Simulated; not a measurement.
The cell whose phonons are given is a generated cell of SnO: the first start was made by placing the elements on the sites of a structure type, and the end was not matched to a known phase here, so it may be hypothetical. Known forms of SnO include space group No. 129.

Phonons of a relaxed structure of SnO by density-functional perturbation theory (low response-accuracy setting, no LO–TO term) at Γ and zone-boundary points with q components 0 or ½ of the primitive reciprocal vectors. Calculation: PBE (plane waves to 420 eV, PAW, scalar-relativistic). Γ-centred k-mesh 12×12×4, Fermi–Dirac smearing 0.05 eV. The values are rounded to 5 cm⁻¹; in metals and narrow-gap cells they move by 10 % and more with mesh and smearing.

```
SnO
1.0
    3.39914     0.00000     0.00000
   -1.69957     2.94374     0.00000
    0.00000     0.00000     8.05949
O Sn
2 2
Direct
  0.33333   0.66667   0.08846
  0.66667   0.33333   0.58846
  0.00000   0.00000   0.96154
  0.00000   0.00000   0.46154
```

Space group P6₃mc (No. 186), AFLOW prototype AB_hP4_186_b_a (B12, as in BN).

```tsv
q	wavenumbers (cm⁻¹; i marks imaginary)
Γ	0 (×3), 20 (×2), 50, 280 (×2), 285 (×2), 370, 420
M (½, 0, 0)	45, 75, 85, 90, 110, 125, 230, 260, 290, 315, 370, 375
A (0, 0, ½)	15 (×4), 35 (×2), 285 (×4), 420 (×2)
L (½, 0, ½)	65 (×2), 90 (×2), 115 (×2), 245 (×2), 310 (×2), 370 (×2)
```

No instability shows at these points (nothing beyond 15i cm⁻¹, the threshold used here). Other wavevectors were not sampled, so this does not prove stability.

No spin polarisation in the result.
